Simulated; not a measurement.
**CsO**

The computed numbers are results of PBE, scalar-relativistic (no spin polarisation) in a plane-wave PAW code at 420 eV, 10×10×10 k-mesh, Gaussian smearing of 0.05 eV; PAW files: the program's generated set soft_2.

```yaml
crystal:
  lattice:
    - [-2.18877, 3.29356, 3.82149]
    - [2.18877, -3.29356, 3.82149]
    - [2.18877, 3.29356, -3.82149]
  atoms:
    - { symbol: Cs, position: [0.25710, 0.25710, 0.00000] }
    - { symbol: Cs, position: [0.74290, 0.74290, 0.00000] }
    - { symbol: O, position: [0.61455, 0.00000, 0.61455] }
    - { symbol: O, position: [0.38545, 0.00000, 0.38545] }
```

The chain of runs began from a cell as deposited in COD, expanded in volume.

The run above is the reference. The same cell was run again with other input settings; several of them aren't fit for production, so the rows show the settings' effect and aren't properties of the material.

```tsv
keys changed	outcome	ΔE (meV/atom)	P (GPa)	gap on the mesh (eV)	cell moment (μB)	largest force component (eV/Å)	SCF iterations	rough core-seconds	new warnings
none (reference)	converged	0.0	0.0	1.68	–	0.000	–	–	–
accuracy: "medium"; scf.occupations.method: "gaussian" → "fermi_dirac"; scf.occupations.width: 0.05 → 0.3	converged	6.6	0.1	1.69	–	0.057	7	20	–
crystal.symmetry: {"detect": false}; kpoints.mp_grid.shift: [0.5, 0.5, 0.5]; scf.n_extra_bands: 1	converged	0.0	0.0	1.73	–	0.000	7	80	–
basis.ecutwfc: 420 → "700 eV"; scf.occupations.width: 0.05 → null; scf.occupations.method: "gaussian" → "tetrahedron_uncorrected"	converged	-3.7	0.0	1.68	–	0.003	6	40	band table not solved further
crystal.symmetry: {"detect": false}	converged	0.0	0.0	1.67	–	0.000	6	90	–
scf.initial_density.chi_scale: 0.0	converged	0.0	0.0	1.68	–	0.000	8	22	–
scf.mixing.algorithm: "anderson"; scf.mixing.beta: 0.7; scf.mixing.ndim: 8; scf.occupations.width: 0.05 → null; scf.occupations.method: "gaussian" → "tetrahedron"; accuracy: "high"	converged	0.0	0.0	1.68	–	0.000	9	29	band table not solved further; tetrahedron derivatives may miss energy slope
```

These changes also left energy (to 0.1 meV/atom), pressure, gap, moment and forces as in the reference: scf.initial_density.chi_scale: 0.0.

ΔE is the energy with the smearing extrapolated to zero. It is left out where the change alters the Hamiltonian or the spin treatment. The varied runs start from atomic densities (corrected by the program's trained start where that serves), with the default search for lower states unless a row changes it.

What happens with these changes: kpoints.mp_grid.shift: [0.5, 0.5, 0.5]?

outcome converged, ΔE (meV/atom) 0.0, P (GPa) 0.0, gap on the mesh (eV) 1.73, largest force component (eV/Å) 0.000, SCF iterations 6, rough core-seconds 18.

What happens with these changes: scf.occupations.method: "gaussian" → "fermi_dirac"; scf.occupations.width: 0.05 → 0.3?

outcome converged, ΔE (meV/atom) 6.6, P (GPa) 0.1, gap on the mesh (eV) 1.69, largest force component (eV/Å) 0.057, SCF iterations 7, rough core-seconds 29.

Changing scf.initial_density.chi_scale only steers the path to self-consistency, so the energy stays within 0.5 meV/atom.

Of the reference: Semilocal functionals underestimate band gaps, commonly by a third or more. No spin–orbit coupling, a notable omission for heavy elements. The relaxed cell is 5 % larger in volume than the cell of this structure in the Crystallography Open Database (26.11 Å³/atom, 1963).

Hardware for the timed runs behind this: 2 threads of Arm Neoverse V2. The hosts were shared, and the program was a development build.
